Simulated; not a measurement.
Be₂C (fluorite or antifluorite type, Fm-3m) under volume change, HSE06 in a plane-wave PAW code, scaled uniformly.

| V (Å³/atom) | E − E(relaxed) (meV/atom) | P (GPa) | gap on the k-mesh (eV) |
|---|---|---|---|
| 6.052 | 41.2 | 23.65 | 1.98 |
| 6.251 | 17.5 | 14.67 | 1.96 |
| 6.451 | 4.2 | 6.85 | 1.94 |
| 6.650 | 0.0 | 0.00 | 1.92 |
| 6.850 | 3.8 | -5.98 | 1.90 |
| 7.049 | 14.6 | -11.22 | 1.88 |
| 7.249 | 31.5 | -15.82 | 1.86 |

Question: What does a third-order Birch–Murnaghan fit give for V₀, B₀ and B′?

Answer: V₀ = 6.65 Å³/atom, B₀ = 213 GPa, B′ = 3.5.

Question: How does the gap respond to pressure near equilibrium?

Answer: dE_g/d ln V ≈ -0.7 eV, so dE_g/dP = −(dE_g/d ln V)/B₀ ≈ 3.2 meV/GPa (for the gap sampled on this mesh).

The HSE06 relaxation kept the symmetry of its start.

Potentials: the earlier of the program's two PAW sets. The files were generated under PBE; for other functionals the program regenerates the frozen cores, and for LDA and PBEsol the local potential too.
